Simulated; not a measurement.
A run. Input:

Input:
```yaml
crystal:
  lattice:
    - [3.6862754324, 0.0, 0.0]
    - [-1.8431377162, 3.1924081698, 0.0]
    - [0.0, 0.0, 6.7657071598]
  atoms:
    - { symbol: Zr, position: [0.0, 0.0, 0.0] }
    - { symbol: S, position: [0.6666666667, 0.3333333333, 0.786006622] }
    - { symbol: S, position: [0.3333333333, 0.6666666667, 0.213993378] }
kpoints:
  mp_grid: { grid: [9, 9, 4] }
basis: { xc_grid: 2 }
hamiltonian:
  xc: pbe
  pseudopotentials: { paw: { folder: ./paw }, kind: paw }
scf:
  occupations: { method: gaussian, width: 0.01 }
relax:
  f_tol: 0.01
  max_steps: 60
  cell: { stress_tol: 0.008 }
output: { eigenvalues: true }
```

Output (shortened):

```
Pseudopotential: Zr, paw, valence charge 12
Pseudopotential: S, paw, valence charge 6
Functional definition: PBE
Crystal: 3 atoms, lattice volume = 79.619 Å³
Basis set: ecut = 420 eV, 1547 PW (Γ), exchange–correlation on 50×50×96 points (8 copies of the dense FFT grid, shifted against one another)
Bands: 16, of which v1, the nominal top of the filled ones, is band 12 counted from 1 (11 counted from 0)
Symmetry: 12 space group operations
Space group: P-3m1 (ITA 164), of the structure as read, at distance tolerance 4.3e-5 Å
k-points: 43 of 324
SCF iter   1: F=—  HF=-5993.775289 eV  |F-HF|=—  |Δ(HF+E_count)|=         —  Δρ=4.30e-2  dr2=5.10e0  ethr=3.10e-3  ⟨swp⟩=7.7  Hψ=4451  notcnv=0
preconditioner: auto → Resta (q_TF=auto, 2.234 Å⁻¹)
SCF iter   2: F=—  HF=-5992.859013 eV  |F-HF|=—  |Δ(HF+E_count)|=   9.16e-1  Δρ=1.97e-2  dr2=7.24e-1  ethr=3.10e-3  ⟨swp⟩=3.2  Hψ=1541  notcnv=0
SCF iter   3: F=—  HF=-5992.691943 eV  |F-HF|=—  |Δ(HF+E_count)|=   1.67e-1  Δρ=8.13e-3  dr2=1.37e-1  ethr=3.02e-3  ⟨swp⟩=2.0  Hψ=1115  notcnv=0
SCF iter   4: F=—  HF=-5992.672742 eV  |F-HF|=—  |Δ(HF+E_count)|=   1.92e-2  Δρ=2.97e-3  dr2=1.36e-2  ethr=5.71e-4  ⟨swp⟩=2.3  Hψ=1076  notcnv=0
SCF iter   5: F=—  HF=-5992.676245 eV  |F-HF|=—  |Δ(HF+E_count)|=   3.50e-3  Δρ=7.76e-4  dr2=1.02e-3  ethr=5.65e-5  ⟨swp⟩=2.1  Hψ=1135  notcnv=0
SCF iter   6: F=—  HF=-5992.677688 eV  |F-HF|=—  |Δ(HF+E_count)|=   1.44e-3  Δρ=1.71e-4  dr2=2.70e-5  ethr=4.25e-6  ⟨swp⟩=2.3  Hψ=1201  notcnv=0
SCF iter   7: F=—  HF=-5992.677740 eV  |F-HF|=—  |Δ(HF+E_count)|=   5.18e-5  Δρ=4.23e-5  dr2=1.77e-6  ethr=1.13e-7  ⟨swp⟩=2.1  Hψ=1087  notcnv=0
SCF iter   8: F=-5992.677744 eV  HF=-5992.677744 eV  |F-HF|=9.32e-8  |Δ(HF+E_count)|=   4.09e-6  Δρ=9.33e-6  dr2=9.63e-8  ethr=4.17e-10  ⟨swp⟩=5.7  Hψ=4048  notcnv=0
SCF 1 converged in 8 iterations: F = -5992.677744 eV  dr2 = 9.63e-8
relax step   1: F+E_penalty+E_count = -5992.67774436 eV  Δ(F+E_penalty+E_count) = +0.000e0 eV  max|allowed force component| = 1.886e-3 eV/Å  Δτ_max = 0.0000 Å  P = -0.003 GPa  Ω = 79.619 Å³  (8 SCF iters, dr2 threshold 1.00e-7 eV, accepted)
Crystal: 3 atoms, lattice volume = 79.578 Å³
iter 1 solved again at ethr=2.62e-8 eV; its pass at ethr=3.10e-3 eV (dr2=6.30e-6 eV) is discarded
SCF iter   1: F=—  HF=-5992.677752 eV  |F-HF|=—  |Δ(HF+E_count)|=         —  Δρ=5.48e-5  dr2=7.95e-6  ethr=2.62e-8  ⟨swp⟩=3.0  Hψ=4923  notcnv=0
preconditioner: auto → Resta (q_TF=auto, 2.234 Å⁻¹)
SCF iter   2: F=—  HF=-5992.677748 eV  |F-HF|=—  |Δ(HF+E_count)|=   3.37e-6  Δρ=2.63e-5  dr2=1.18e-6  ethr=2.62e-8  ⟨swp⟩=2.0  Hψ=885  notcnv=0
SCF iter   3: F=—  HF=-5992.677745 eV  |F-HF|=—  |Δ(HF+E_count)|=   3.60e-6  Δρ=1.05e-5  dr2=2.57e-7  ethr=4.93e-9  ⟨swp⟩=2.1  Hψ=948  notcnv=0
SCF iter   4: F=—  HF=-5992.677745 eV  |F-HF|=—  |Δ(HF+E_count)|=   2.85e-8  Δρ=4.31e-6  dr2=3.63e-8  ethr=1.07e-9  ⟨swp⟩=2.4  Hψ=960  notcnv=0
SCF iter   5: F=—  HF=-5992.677745 eV  |F-HF|=—  |Δ(HF+E_count)|=   7.62e-9  Δρ=1.24e-6  dr2=1.90e-9  ethr=1.51e-10  ⟨swp⟩=2.1  Hψ=989  notcnv=0
SCF iter   6: F=-5992.677745 eV  HF=-5992.677745 eV  |F-HF|=2.64e-11  |Δ(HF+E_count)|=   3.00e-9  Δρ=2.23e-7  dr2=7.28e-11  ethr=1.81e-12  ⟨swp⟩=6.0  Hψ=2883  notcnv=0
SCF 2 converged in 6 iterations: F = -5992.677745 eV  dr2 = 7.28e-11
relax step   2: F+E_penalty+E_count = -5992.67774459 eV  Δ(F+E_penalty+E_count) = -2.287e-7 eV  max|allowed force component| = 4.163e-3 eV/Å  Δτ_max = 0.0010 Å  P = -0.002 GPa  Ω = 79.578 Å³  energy of the carried Pulay correction = +2.027e-6 eV  (6 SCF …
Crystal: 3 atoms, lattice volume = 79.605 Å³
iter 1 solved again at ethr=8.15e-9 eV; its pass at ethr=3.10e-3 eV (dr2=1.96e-6 eV) is discarded
SCF iter   1: F=—  HF=-5992.677749 eV  |F-HF|=—  |Δ(HF+E_count)|=         —  Δρ=3.17e-5  dr2=2.48e-6  ethr=8.15e-9  ⟨swp⟩=2.9  Hψ=4881  notcnv=0
preconditioner: auto → Resta (q_TF=auto, 2.234 Å⁻¹)
SCF iter   2: F=—  HF=-5992.677747 eV  |F-HF|=—  |Δ(HF+E_count)|=   1.89e-6  Δρ=1.58e-5  dr2=3.99e-7  ethr=8.15e-9  ⟨swp⟩=2.1  Hψ=882  notcnv=0
SCF iter   3: F=—  HF=-5992.677747 eV  |F-HF|=—  |Δ(HF+E_count)|=   8.16e-8  Δρ=6.23e-6  dr2=9.51e-8  ethr=1.66e-9  ⟨swp⟩=2.1  Hψ=940  notcnv=0
SCF iter   4: F=—  HF=-5992.677747 eV  |F-HF|=—  |Δ(HF+E_count)|=   1.33e-8  Δρ=2.45e-6  dr2=1.12e-8  ethr=3.96e-10  ⟨swp⟩=2.5  Hψ=974  notcnv=0
SCF iter   5: F=—  HF=-5992.677747 eV  |F-HF|=—  |Δ(HF+E_count)|=   2.91e-9  Δρ=7.42e-7  dr2=7.02e-10  ethr=4.65e-11  ⟨swp⟩=2.2  Hψ=989  notcnv=0
SCF iter   6: F=—  HF=-5992.677747 eV  |F-HF|=—  |Δ(HF+E_count)|=  9.48e-10  Δρ=1.17e-7  dr2=1.63e-11  ethr=2.92e-12  ⟨swp⟩=2.0  Hψ=986  notcnv=0
SCF iter   7: F=-5992.677747 eV  HF=-5992.677747 eV  |F-HF|=5.46e-12  |Δ(HF+E_count)|=  3.00e-11  Δρ=2.15e-8  dr2=4.71e-13  ethr=1.00e-12  ⟨swp⟩=4.9  Hψ=3637  notcnv=0
SCF 3 converged in 7 iterations: F = -5992.677747 eV  dr2 = 4.71e-13
relax step   3: F+E_penalty+E_count = -5992.67774668 eV  Δ(F+E_penalty+E_count) = -2.312e-6 eV  max|allowed force component| = 5.128e-5 eV/Å  Δτ_max = 0.0003 Å  P = +0.002 GPa  Ω = 79.605 Å³  energy of the carried Pulay correction = +7.270e-7 eV  (7 SCF iters, accepted)
Crystal: 3 atoms, lattice volume = 79.605 Å³
iter 1 solved again at ethr=1.54e-6 eV; its pass at ethr=3.10e-3 eV (dr2=3.70e-4 eV) is discarded
SCF iter   1: F=—  HF=-5992.677749 eV  |F-HF|=—  |Δ(HF+E_count)|=         —  Δρ=6.31e-6  dr2=5.31e-8  ethr=1.54e-6  ⟨swp⟩=3.2  Hψ=6336  notcnv=0
preconditioner: auto → Resta (q_TF=auto, 2.234 Å⁻¹)
SCF iter   2: F=—  HF=-5992.677746 eV  |F-HF|=—  |Δ(HF+E_count)|=   2.38e-6  Δρ=3.94e-6  dr2=2.41e-8  ethr=2.21e-10  ⟨swp⟩=4.0  Hψ=1850  notcnv=0
SCF iter   3: F=—  HF=-5992.677746 eV  |F-HF|=—  |Δ(HF+E_count)|=   4.35e-9  Δρ=2.52e-6  dr2=9.10e-9  ethr=1.00e-10  ⟨swp⟩=1.0  Hψ=688  notcnv=0
SCF iter   4: F=—  HF=-5992.677746 eV  |F-HF|=—  |Δ(HF+E_count)|=   1.45e-9  Δρ=1.55e-6  dr2=3.24e-9  ethr=3.79e-11  ⟨swp⟩=1.3  Hψ=761  notcnv=0
SCF iter   5: F=—  HF=-5992.677746 eV  |F-HF|=—  |Δ(HF+E_count)|=  5.21e-10  Δρ=8.41e-7  dr2=9.28e-10  ethr=1.35e-11  ⟨swp⟩=2.0  Hψ=865  notcnv=0
SCF iter   6: F=—  HF=-5992.677746 eV  |F-HF|=—  |Δ(HF+E_count)|=  8.64e-11  Δρ=7.14e-7  dr2=6.64e-10  ethr=3.87e-12  ⟨swp⟩=1.0  Hψ=688  notcnv=0
SCF iter   7: F=—  HF=-5992.677746 eV  |F-HF|=—  |Δ(HF+E_count)|=  1.36e-10  Δρ=3.75e-7  dr2=1.93e-10  ethr=2.77e-12  ⟨swp⟩=2.3  Hψ=962  notcnv=0
SCF iter   8: F=—  HF=-5992.677746 eV  |F-HF|=—  |Δ(HF+E_count)|=  3.64e-12  Δρ=3.95e-7  dr2=2.09e-10  ethr=8.04e-13 (applied; sched 1.00e-12)  ⟨swp⟩=1.0  Hψ=688  notcnv=0
SCF iter  10: F=-5992.677746 eV  HF=-5992.677746 eV  |F-HF|=3.64e-12  |Δ(HF+E_count)|=  1.46e-11  Δρ=9.60e-9  dr2=5.17e-14  ethr=1.00e-12  ⟨swp⟩=5.0  Hψ=3706  notcnv=0
SCF 4 converged in 10 iterations: F = -5992.677746 eV  dr2 = 5.17e-14
relax step   4: F+E_penalty+E_count = -5992.67774631 eV  Δ(F+E_penalty+E_count) = +3.621e-7 eV  max|allowed force component| = 5.143e-5 eV/Å  Δτ_max = 0.0000 Å  P = +0.002 GPa  Ω = 79.605 Å³  stress off target by 2.78e-3 GPa  SCF on the basis re-selected at …
basis re-selected at this cell: Δ(F+E_penalty+E_count) = +3.621e-7 eV, ΔP =  0.000 GPa vs the last step
the relaxation is at rest under the 12 symmetry operations that the run kept from its start: a minimum is not shown …
SCF converged after 10 iterations
Free energy (F): -5992.677746 eV
Harris-Foulkes:  -5992.677746 eV  (|F-HF|=3.64e-12)
Internal energy: -5992.677746 eV  (E = F + TS)
E sigma→0 (E₀):  -5992.677746 eV
Fermi energy:    5.566463 eV
--- Per-component energies (eV) ---
  E_band       = -211.069680
  E_kinetic    = 525.796093
  E_local      = -1701.058144  (includes V_loc(G=0)·N_el)
  E_nonlocal   = 141.422962
  E_hartree    = 642.028368
  E_xc         = -332.857753
  E_vxc        = -348.471782  (∫ρ·V_xc dr)
  E_paw        = -4180.284320  (= ΣΔE_a)
  E_vpaw       = -112.815521  (= ΣTr[D̂ρ^β])
  E_aug_tail   = -0.000024  (compensation charges beyond the density's cutoff)
  E_ewald      = -1087.724929
  E_smearing   =  0.000000  (= −TS)
  E_closure    = 0.000000  (closes the sum)
  Σ components = -5992.677746   (vs F -5992.677746, Δ=0.00e0)
  [band-id]    e_kinetic+e_local+e_nonlocal+2·e_hartree+e_vxc+e_vpaw+e_augmentation_tail = -211.069679   (vs E_band -211.069680, Δ=6.08e-7)
--- Forces (eV/Å), atoms counted from 1 ---
  atom   1  Zr     0.00000000     0.00000000     0.00000000
  atom   2  S      0.00000000     0.00000000    -0.00005143
  atom   3  S      0.00000000     0.00000000     0.00005143
  max |Σ_I F_I| component: 1.85e-17 eV/Å
--- Stress (GPa, compression-positive) ---
        0.000953       0.000000       0.000000
        0.000000       0.000953       0.000000
        0.000000       0.000000       0.002777
  P = ⅓ Tr σ = 0.0016 GPa (0.016 kbar)
--- Band table (eV; the first three rows and the last of 43) ---
  k-point 0: bands = ["-43.9104", "-21.9610", "-21.8152", "-21.8152", "-7.3902", "-6.1856", "1.1496", "2.3753", "2.3753", "4.5859", "4.9859", "4.9859", "6.6719", "6.6719", "7.4894", "10.1646"]
  k-point 1: bands = ["-43.9104", "-21.9610", "-21.8152", "-21.8152", "-7.3674", "-6.2228", "1.3137", "2.3780", "2.3780", "4.2091", "4.9752", "4.9752", "6.6691", "6.6691", "7.6453", "10.2034"]
  k-point 2: bands = ["-43.9104", "-21.9611", "-21.8152", "-21.8152", "-7.3433", "-6.2611", "1.5107", "2.3807", "2.3807", "3.8354", "4.9645", "4.9645", "6.6663", "6.6663", "7.7574", "10.2430"]
  k-point 42: bands = ["-43.8905", "-21.9851", "-21.9851", "-21.8998", "-6.2276", "-6.2276", "1.7936", "1.7936", "1.9779", "3.2589", "3.2589", "3.3997", "7.3802", "8.0778", "8.0778", "10.4207"]
--- Relaxed structure (3 steps of the walk, 2 accepted, 1 SCFs on fresh bases) ---
  F+E_penalty+E_count = -5992.67774631 eV   max|allowed force component| = 5.143e-5 eV/Å   (the final SCF, on the basis selected at the relaxed cell)
  cell:  # Å, volume = 79.6046 Å³
    - [3.685770807867256, 0.0, 0.0]
    - [-1.842885403933628, 3.191971152140137, 0.0]
    - [0.0, 0.0, 6.766296129490931]
  atoms:
    - { symbol: Zr, position: [0.0, 0.0, 5.147557589468029e-85] }
    - { symbol: S, position: [0.6666666666666666, 0.3333333333333333, 0.785965637149093] }
    - { symbol: S, position: [0.3333333333333333, 0.6666666666666666, 0.21403436285090707] }
```

Cost: very roughly 14 core-seconds on shared cores.

Symmetry was held in the PBE relaxation. The run is not spin-polarised. A crystal of weakly bound layers computed without a dispersion correction: the cell and the soft elastic constants depend strongly on that. Spin–orbit coupling is left out wherever it is not named.

Potentials: the earlier of the program's two PAW sets.

The program is a plane-wave DFT code.
